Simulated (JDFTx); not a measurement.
An input for JDFTx (a modified build) (MgSc(100), CANDLE, water, 1 M NaF; bohr, hartree) and the course of its log:

```
lattice \
  6.7963055209 0.0000000000 0.0000000000 \
  0.0000000000 6.7963055209 0.0000000000 \
  0.0000000000 0.0000000000 37.0386320427
coords-type Lattice
ion Mg 0.0000000000 0.0000000000 0.0000000000 0
ion Sc 0.5000000000 0.5000000000 -0.0878010629 0
ion Sc 0.5000000000 0.5000000000 0.0878010629 0
ion-species pseudo/mg_pbe_v1.4.upf
ion-species pseudo/sc_pbe_v1.upf
elec-cutoff 20 100
elec-ex-corr gga-PBE
coulomb-interaction Slab 001
coulomb-truncation-embed 0 0 0
kpoint-folding 6 6 1
elec-smearing Fermi 0.01
elec-n-bands 25
target-mu -0.062106
electronic-scf nIterations 100 energyDiffThreshold 1e-07
fluid LinearPCM
pcm-variant CANDLE
fluid-solvent H2O
fluid-cation Na+ 1
fluid-anion F- 1
fluid-minimize nIterations 400 knormThreshold 1e-11
wavefunction read f0.wfns
elec-initial-eigenvals f0.eigenvals
elec-initial-fillings read f0.fillings
fluid-initial-state f0.fluidState
dump-name f0_u0.$VAR
dump End State Ecomponents EigStats BandEigs Forces ElecDensity IonicPositions Fillings Kpoints Dtot FluidDebug BoundCharge FluidDensity
```

```
[one cycle in 5 is shown, and the last three; fluid-solver lines are left out]
	FillingsUpdate:  mu: -0.062106000  nElectrons: 37.413095
SCF: Cycle:  0   G: -151.804453019126896   dG: +2.504e+00   |Residual|: 4.052e-01   |deigs|: 3.225e-08
	FillingsUpdate:  mu: -0.062106000  nElectrons: 49.562678
SCF: Cycle:  5   G: -118.018883923467797   dG: +2.924e-01   |Residual|: 1.544e+00   |deigs|: 3.373e-03
	FillingsUpdate:  mu: -0.062106000  nElectrons: 48.404620
SCF: Cycle: 10   G: -123.261146963190129   dG: +1.452e-02   |Residual|: 1.430e+00   |deigs|: 1.783e-03
	FillingsUpdate:  mu: -0.062106000  nElectrons: 49.939171
SCF: Cycle: 15   G: -115.368393189434045   dG: +4.340e-01   |Residual|: 1.818e+00   |deigs|: 1.959e-02
	FillingsUpdate:  mu: -0.062106000  nElectrons: 43.682937
SCF: Cycle: 20   G: -139.288103823240618   dG: +7.219e+00   |Residual|: 9.637e-01   |deigs|: 1.614e-02
	FillingsUpdate:  mu: -0.062106000  nElectrons: 29.885331
SCF: Cycle: 25   G: -152.422766357650460   dG: -1.077e+00   |Residual|: 2.519e-01   |deigs|: 1.009e-02
	FillingsUpdate:  mu: -0.062106000  nElectrons: 33.953005
SCF: Cycle: 30   G: -154.161352820106913   dG: +6.817e-02   |Residual|: 8.776e-02   |deigs|: 5.340e-03
	FillingsUpdate:  mu: -0.062106000  nElectrons: 31.107105
SCF: Cycle: 35   G: -154.034674521210718   dG: -2.373e+00   |Residual|: 1.215e-01   |deigs|: 2.731e-02
	FillingsUpdate:  mu: -0.062106000  nElectrons: 32.331611
SCF: Cycle: 40   G: -154.276303300938707   dG: -4.387e-02   |Residual|: 1.370e-01   |deigs|: 6.236e-03
	FillingsUpdate:  mu: -0.062106000  nElectrons: 40.257183
SCF: Cycle: 45   G: -147.378760762646692   dG: -2.861e+01   |Residual|: 6.752e-01   |deigs|: 8.698e-02
	FillingsUpdate:  mu: -0.062106000  nElectrons: 32.343240
SCF: Cycle: 50   G: -154.311843747635578   dG: -5.724e-01   |Residual|: 5.106e-02   |deigs|: 1.882e-02
	FillingsUpdate:  mu: -0.062106000  nElectrons: 31.581421
SCF: Cycle: 55   G: -154.263382228216528   dG: -1.021e-02   |Residual|: 6.535e-02   |deigs|: 9.821e-03
	FillingsUpdate:  mu: -0.062106000  nElectrons: 32.807738
SCF: Cycle: 60   G: -154.297959746807749   dG: +1.256e-02   |Residual|: 6.350e-02   |deigs|: 2.210e-03
	FillingsUpdate:  mu: -0.062106000  nElectrons: 32.776037
SCF: Cycle: 65   G: -154.301274837318289   dG: -5.654e-03   |Residual|: 6.243e-02   |deigs|: 9.032e-04
	FillingsUpdate:  mu: -0.062106000  nElectrons: 32.417751
SCF: Cycle: 70   G: -154.315357634410731   dG: -2.405e-03   |Residual|: 3.085e-02   |deigs|: 1.692e-03
	FillingsUpdate:  mu: -0.062106000  nElectrons: 31.586240
SCF: Cycle: 75   G: -154.293282839168796   dG: +5.710e-03   |Residual|: 1.213e-02   |deigs|: 5.713e-03
	FillingsUpdate:  mu: -0.062106000  nElectrons: 28.869744
SCF: Cycle: 80   G: -153.102819715943355   dG: -5.764e-02   |Residual|: 1.658e-01   |deigs|: 9.582e-04
	FillingsUpdate:  mu: -0.062106000  nElectrons: 33.715713
SCF: Cycle: 85   G: -153.996652193916560   dG: -2.654e-03   |Residual|: 1.779e-01   |deigs|: 8.740e-04
	FillingsUpdate:  mu: -0.062106000  nElectrons: 33.376408
SCF: Cycle: 90   G: -154.088520026327302   dG: -1.118e-01   |Residual|: 1.563e-01   |deigs|: 2.189e-03
	FillingsUpdate:  mu: -0.062106000  nElectrons: 31.924922
SCF: Cycle: 95   G: -154.284785676087807   dG: -1.069e-02   |Residual|: 3.433e-02   |deigs|: 4.353e-03
	FillingsUpdate:  mu: -0.062106000  nElectrons: 30.669367
SCF: Cycle: 97   G: -154.151185559091971   dG: +1.393e-01   |Residual|: 5.998e-02   |deigs|: 1.109e-02
	FillingsUpdate:  mu: -0.062106000  nElectrons: 30.353549
SCF: Cycle: 98   G: -154.044724835820574   dG: +1.065e-01   |Residual|: 8.147e-02   |deigs|: 3.294e-03
	FillingsUpdate:  mu: -0.062106000  nElectrons: 30.271374
SCF: Cycle: 99   G: -154.012726393093857   dG: +3.200e-02   |Residual|: 8.824e-02   |deigs|: 1.102e-03
SCF: None of the convergence criteria satisfied after 100 iterations.
IonicMinimize: Iter:   0  G: -154.012726393093857  |grad|_K:  0.000e+00
IonicMinimize: Converged (|grad|_K<1.000000e-04).
```

This run gave no converged result. The electronic loop ended without meeting its threshold, so the last energy, electron count and forces aren't results.
